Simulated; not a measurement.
**rocksalt-structured AcO**

Computed with an electronic-structure code (plane waves, PAW, 600 eV cutoff): r²SCAN, scalar-relativistic, no spin polarisation, 12×12×12 k-mesh, Gaussian smearing of 0.05 eV. The datasets are the program's generated set soft_2.

```
CELL_PARAMETERS angstrom
0.00000 2.68254 2.68254
2.68254 0.00000 2.68254
2.68254 2.68254 0.00000
ATOMIC_POSITIONS crystal
Ac 0.50000 0.50000 0.50000
O 0.00000 0.00000 0.00000
```

The structure was built from a prototype; whether the compound forms in it isn't claimed.

Cell and atoms are those of this level's equilibrium.

The cell has space group Fm-3m (read at 0.01 Å). In it the stress is -0.07, -0.07, -0.07, 0.00, 0.00, 0.00 GPa and the largest force component 0.000 eV/Å. Each change below starts from this cell, without further relaxation. Stress is in GPa, positive in compression, in the order xx, yy, zz, yz, xz, xy; energies are counted from the cell above and are free energies with the smearing's entropy, which match forces and stress in a metal.

Problem. What happens when atom 2 (O) is moved by 0.02 Å along y?

Solution. The energy changes by 1.0 meV per cell, and the force on it along the shift is -0.098 eV/Å (−F/u = 4.92 eV/Å²). Stress: -0.06, -0.04, -0.06, 0.00, 0.00, 0.00.
```
atom  Fx (eV/Å)      Fy     Fz
 Ac1      0.000   0.098  0.000
  O2      0.000  -0.098  0.000
```

Problem. A single strain component, atoms carried along, gave the stress -0.05, -0.07, -0.05, 0.00, -1.10, 0.00. Which component, and about how large?

Solution. An engineering strain of 2 % in xz; the energy changes by 2.7 meV per cell.

Problem. All atoms and the cell are disturbed at random:
```xyz
2
Lattice="-0.0048 2.7519 2.7591 2.7365 0.0060 2.7483 2.7135 2.7180 0.0290" Properties=species:S:1:pos:R:3 pbc="T T T"
Ac    2.5785    2.6479    2.7100
O     0.1441    0.0900    0.0582
```
Give the energy change, the stress and the forces.

Solution. 287.7 meV per cell; stress 0.52, -1.56, -2.20, -0.66, -0.54, -0.17 GPa.
| atom | Fx (eV/Å) | Fy | Fz |
| --- | --- | --- | --- |
| Ac1 | 1.103 | 0.640 | 0.392 |
| O2 | -1.103 | -0.640 | -0.392 |

Scalar-relativistic only: spin–orbit splittings of the heavy atoms' levels are missing. The cell is a metal with an odd number of electrons, and spin polarisation wasn't tried.

Timing: 4 timed runs behind this (r2SCAN single point; inputs of 2 atoms) took 9.2 to 43 s of wall time each, on 2 threads of Intel Xeon 6975P-C (Granite Rapids). Launch command: `dft run input.yaml --threads 2 --pin off --max-ram 3072MiB --backend cpu --events-out ev --progress --plain --runs-dir out`. The hosts were shared, so the times are rough. The program was a development build.
